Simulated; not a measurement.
A 4-atom cell of KTlO2 (R-3m) from a materials database, relaxed with r2SCAN, was run under altered settings. All numbers are computed, without spin polarisation but where a row says otherwise.

```
K Tl O
1.0
     1.72441    0.99559    6.10024
    -1.72441    0.99559    6.10024
     0.00000   -1.99117    6.10024
K Tl O
1 1 2
Direct
  0.50000 0.50000 0.50000
  0.00000 0.00000 0.00000
  0.73197 0.73197 0.73197
  0.26803 0.26803 0.26803
```

The base run's other keys:
```yaml
kpoints:
  mp_grid: { grid: [4, 4, 4] }
hamiltonian:
  xc: hse06
scf:
  occupations: { method: fixed }
  n_extra_bands: 5
```

It takes 15 iterations with 1233 plane waves at 420 eV and 13 k points, and leaves a mean stress of -1.27 GPa. The gap over this mesh is 2.089 eV. It ran on 4 threads of Arm Neoverse N1, on a shared host.

Outcomes, with energy and stress as changes against the base:

| setting | outcome | ΔF (meV/atom) | Δ mean stress (GPa) | gap on the mesh (eV) | iterations | wall time |
| --- | --- | --- | --- | --- | --- | --- |
| PBE hybrid, exx coeff 0.75, omega 0.1 1/Å | converged | – | -9.8 | 5.978 | 25 | 27 s |
| PBE hybrid, exx coeff 0.4, unscreened | converged | – | -3.2 | 3.996 | 20 | 22 s |
| PBE hybrid, exx coeff 0.4, omega 0.2078 1/Å | converged | – | -3.0 | 2.853 | 20 | 22 s |
| basis.ecutwfc: 600 | converged | -2.8 | 0.0 | 2.090 | 14 | 32 s |

A dash marks a value that wasn't obtained or can't be compared. Stress is positive in compression. The base took 18 s.

- PBE hybrid, exx coeff 0.75, omega 0.1 1/Å. That is 75 % exact exchange, screened with ω = 0.1 1/Å, against HSE06's 25 % screened at 0.208 1/Å. The mean stress moves by -9.8 GPa and the gap on the mesh by +3.889 eV (to 5.978). Totals of different functionals aren't comparable. The program warns that on this mesh the truncation of the exchange isn't bounded, so part of the change can be an error of the mesh.
- PBE hybrid, exx coeff 0.4, unscreened. That is 40 % exact exchange, at all ranges, against HSE06's 25 % screened at 0.208 1/Å. The mean stress moves by -3.2 GPa and the gap on the mesh by +1.907 eV (to 3.996). Totals of different functionals aren't comparable.
- PBE hybrid, exx coeff 0.4, omega 0.2078 1/Å. That is 40 % exact exchange, screened with ω = 0.2078 1/Å, against HSE06's 25 % screened at 0.208 1/Å. The mean stress moves by -3.0 GPa and the gap on the mesh by +0.763 eV (to 2.853). Totals of different functionals aren't comparable.
- basis.ecutwfc: 600. 2053 plane waves in place of 1233. The free energy moves by -2.8 meV an atom, the mean stress by 0.0 GPa and the gap on the mesh by 0.000 eV (to 2.090). The base cutoff was converged to that degree.

Spin-orbit coupling is left out; in compounds of Pb, Bi, Tl or Hg it can lower a gap by up to about 1 eV, split its edges or invert the bands.

The stress of a hybrid is loosely converged in these runs.

The meshes of the hybrids are coarse, so their gaps aren't converged to the digits shown.
